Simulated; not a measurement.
A generator proposed this cell of Hg2Te.

```cif
data_structure
_symmetry_space_group_name_H-M 'P 1'
_symmetry_Int_Tables_number 1
_cell_length_a 4.0114
_cell_length_b 4.0114
_cell_length_c 5.5047
_cell_angle_alpha 90.000
_cell_angle_beta 90.000
_cell_angle_gamma 120.000
_cell_volume 76.71
loop_
_atom_site_label
_atom_site_type_symbol
_atom_site_fract_x
_atom_site_fract_y
_atom_site_fract_z
_atom_site_occupancy
Hg1 Hg 0.33333 0.66667 0.25000 1
Hg2 Hg 0.66667 0.33333 0.75000 1
Te1 Te 0.00000 0.00000 0.00000 1
```

The calculation used DFT PBE, scalar-relativistic, plane waves, PAW. Cutoff 420 eV; k points 6×6×4 on the computed 3-atom cell (Γ-centred); Gaussian smearing, width 0.10 eV; no spin polarisation.

Energies over the elements count from the elements' standard structures at the same level, with no fitted energy shifts. The references include crystalline Hg.

Question: What does a single point on this coarse mesh give?

Answer: The pressure is 20.3 GPa (the mean over three directions, positive in compression), the largest force is 3.10 eV/Å, and the energy is +0.59 eV/atom against the elements. The shortest distance is 2.69 Å.

Question: How much does it gain on relaxing, and where does it end?

Answer: Relaxing gains about 0.59 eV/atom (the start's value is from the coarse mesh, so the gain is rough) in 16 ionic steps and ends at 0.00 eV/atom on the finer mesh. The symmetry stays P-3m1 (No. 164). The volume per atom grows by 13.1 %, from 25.6 to 28.9 Å³. The shortest distance goes from 2.69 Å (Hg–Te) to 3.06 Å (Hg–Te). The ratio c/a of the conventional cell changes by a factor of 0.84. Conventional cell: a = 4.433 Å, c = 5.099 Å. Hg is surrounded by 3 Te at 3.06 Å and 3 Hg at 3.10 Å; Te is surrounded by 6 Hg at 3.06 Å.

The last run used a 12×12×10 mesh (in the run's order of axes) for its 3-atom cell and Gaussian smearing of 0.10 eV. The k mesh leaves some 4 meV/atom of noise in the energy of each metallic cell. Spin–orbit coupling, which can matter for Hg and Te, is left out. The reference form of Te is held partly by dispersion forces, which this level lacks. The relaxation can't lower the symmetry of the start. Symmetry constrained the relaxation, so the result can be a saddle point.

Wall times with 3 atoms in the input, where recorded: PBE single point, 1.9 s; PBE cell relaxation (2 runs), 27 to 58 s each. They ran on one thread of Intel Xeon Platinum 8488C (Sapphire Rapids). Launch command: `dft run input.yaml --threads 1 --pin off --max-ram 2560MiB --backend cpu --events-out ev --progress --plain --runs-dir out`. This isn't a like-for-like benchmark. The hosts were shared, so the times are rough. The program was a development build.
